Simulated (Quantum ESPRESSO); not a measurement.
# How field gradients follow strain in SiO2 (P6₄22)

```xyz
9
Lattice="5.0605 0.0000 0.0000 -2.5303 4.3825 0.0000 0.0000 0.0000 5.5413" Properties=species:S:1:pos:R:3 pbc="T T T"
Si    -1.2651     2.1913     1.8471
Si     2.5303     0.0000     0.0000
Si     1.2651     2.1913     3.6942
O      0.9586     3.4751     4.6178
O      2.5303     2.5677     2.7707
O     -0.9586     3.4751     0.9236
O      1.5717     0.9074     4.6178
O      0.0000     1.8148     2.7707
O      3.4888     0.9074     0.9236
```
The cell was made here from a computed Materials Project entry: atoms relaxed in the unchanged cell (PBE without dispersion, pw.x of a modified build of Quantum ESPRESSO, symmetry kept). The parent is SiO2 in P6₄22; whether this form has been observed was not checked. Stability against distortions was not tested.

The last row's change in full: strained by +2 % along the unique axis and by -1 % across it, atoms relaxed (PBE, pw.x of Quantum ESPRESSO); the other rows go along the same path.

Method: field gradients by the PAW reconstruction of the field gradient on a scalar-relativistic PBE ground state (Quantum ESPRESSO, JTH datasets), 22.5 Ha, k-mesh 5×5×4 through Γ. Values are those of the named site's first atom. Cores are frozen. Against all-electron runs on small test molecules, this scheme's |Vzz| missed by −6 % on Si, −2 to +6 % on O.

Unchanged cell: Vzz O (a.u.) = 0.968.

Task: How do these values move along the path (axial strain (%): -2, +2)?

Result: 
```
axial strain (%)  Vzz O (a.u.)
----------------  ------------
-2                       0.966
0                        0.968
+2                       0.973
```
